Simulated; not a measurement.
## AcBr2 (MoSi2-type structure): a workflow

Computed with an electronic-structure code (plane waves, PAW, 600 eV cutoff): PBEsol, scalar-relativistic, no spin polarisation, 12×12×12 k-mesh, Gaussian smearing of 0.05 eV; PAW files: the program's generated set soft_2.

This is a trial structure made by placing the elements on a prototype's sites, so it needn't be the stable form.

The start:

```yaml
crystal:
  lattice:
    - [-2.09180, 2.09180, 5.11976]
    - [2.09180, -2.09180, 5.11976]
    - [2.09180, 2.09180, -5.11976]
  atoms:
    - { symbol: Ac, position: [0.00000, 0.00000, 0.00000] }
    - { symbol: Br, position: [0.33530, 0.33530, 0.00000] }
    - { symbol: Br, position: [0.66470, 0.66470, 0.00000] }
```

The first steps of the search for zero pressure:

```csv
run,level,k-mesh,kind,V (Å³/atom),P (GPa),gap on the mesh (eV)
1,PBEsol,6×6×6,fixed cell,29.87,-3.6,metal
```

Q: At which volume does PBEsol reach zero pressure?

A: 31.19 Å³/atom, about 4.4 % over the start.

The steps that followed:

```csv
run,level,k-mesh,kind,V (Å³/atom),P (GPa),E − E(final) (meV/atom),gap on the mesh (eV)
2,PBEsol,6×6×6,"shape and atoms relaxed, volume fixed",29.87,0.5,–,metal
3,PBEsol,6×6×6,"shape and atoms relaxed, volume fixed",29.97,0.4,–,metal
4,PBEsol,12×12×12,"shape and atoms relaxed, volume fixed",29.97,0.6,2.0,metal
5,PBEsol,12×12×12,"shape and atoms relaxed, volume fixed",30.08,0.5,1.6,metal
6,PBEsol,12×12×12,"shape and atoms relaxed, volume fixed",30.74,0.2,0.2,metal
7,PBEsol,12×12×12,"shape and atoms relaxed, volume fixed",31.19,0.0,0.0,metal
```

The cell is relaxed to zero pressure at this level.

The final structure (symmetry read at 0.01 Å). The structure is tetragonal, space group I4/mmm (No. 139). Conventional cell: a = 3.807 Å, b = 3.807 Å, c = 12.908 Å, α = 90.00°, β = 90.00°, γ = 90.00°. Around Ac (site symmetry 4/mmm) lie 8 Br at 3.21 Å. Br (site symmetry 4mm) has 4 Ac at 3.21 Å and 1 Br at 3.50 Å as nearest neighbours. (Neighbours are counted to 15 % beyond the shortest distance.)

At the final geometry the gap, band path included, is zero (metallic). Against the elements' standard states, run alike and uncorrected, the formation energy is -1.77 eV/atom. The runs in the table took roughly 9 core-minutes.

**What lies behind the numbers.**

The calculation's cell holds 35 valence electrons, an odd number. Without magnetic order each band takes two, so one stays part-filled and the crystal must be a metal. A formal count (Ac³⁺, Br⁻) leaves 1 electron a formula unit beyond the anions' closed shells. It goes into the bands above the anion p states, which fits the metal found.

Scalar-relativistic only: spin–orbit splittings of the heavy atoms' levels are missing. Spin polarisation wasn't tried. The structure is layered, and this functional has no dispersion term, so the layers' spacing is poorly fixed, often too long, and so is what hangs on it.
